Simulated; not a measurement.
## ZrPO3: predicting SCF behaviour

ZrPO3 is taken as a thin unrelaxed slab with vacuum, 5 atoms in the cell.

```
P O Zr
1.0
     3.92619    0.00000    0.00000
    -0.00208   -5.48125    0.00000
     0.00000    0.00000   12.97917
P O Zr
1 3 1
Direct
  0.00176 0.63251 0.15027
  0.49275 0.90057 0.05290
  0.96090 0.14441 0.15242
  0.47715 0.39467 0.05393
  0.47199 0.15135 0.15613
```

Site labels below count the atoms in this order, from 1.

Method: development build ahead of 0.2.0, DFT, PBE, PAW, plane waves, scalar-relativistic.

| Setting | Value |
| --- | --- |
| Plane-wave cutoff | 420 eV |
| k-point mesh | 6×4×1 (Γ-centred) |
| Occupations | Fermi–Dirac smearing, 0.03 eV |
| Valence electrons | 35 |
| Spin | off |

The starting density is a sum of atomic densities corrected by a trained network, so it is already close to self-consistency.

Default run: converged in 10 iterations, without spin polarisation. The search for lower states is off, and runs that name a mixer don't switch to direct minimisation.

Task: Outcome with 1 band beyond the filled ones (limit 60 iterations)?

Result: Converged in 10 iterations: the same free energy.

Task: Outcome with Fermi–Dirac smearing, width 0.05 eV (limit 60 iterations)?

Result: Converged in 9 iterations: free energy shifted by -2.2 meV/atom, zero-width estimate shifted by -0.5 meV/atom, forces change by up to 0.031 eV/Å.

Task: Change to one k-point (Gamma), no switch to direct minimisation (limit 60 iterations). Does it converge, and to what?

Result: Converged in 17 iterations: free energy shifted by +906 meV/atom, forces change by up to 3.603 eV/Å.

Task: Outcome with linear mixing, β 0.7, no preconditioner (limit 60 iterations)?

Result: Cut off at the time limit after 59 iterations. The run falls into a cycle of 2 steps and the residual stays around 5e+03 eV: the energy estimate swings by 280 eV, as each step overshoots and the next one undoes it.

Task: Change to k-point mesh 3x2x1 (limit 60 iterations). Does it converge, and to what?

Result: Converged in 9 iterations: free energy shifted by +9.4 meV/atom, forces change by up to 0.316 eV/Å.

Task: Rank these settings by the iterations they needed, fewest first.
A. 1 band beyond the filled ones
B. Broyden, β 0.3, preconditioner Kerker
C. Broyden, β 0.7, preconditioner Kerker scaled by the density of states
D. Broyden, β 0.3, preconditioner Kerker scaled by the density of states

Result: A (10), C (16), D (20), B (21).

Command:
```sh
dft run input.yaml --threads 2 --pin off --max-ram 5120MiB --backend cpu --events-out ev --progress --plain --runs-dir out
```

Machine: 2 threads of Arm Neoverse V2 (shared host).

Task: Estimate the wall time and peak memory of the default run on this machine.

Result: 3.9 s, 0.45 GiB (10 iterations, 14 k-points after symmetry).
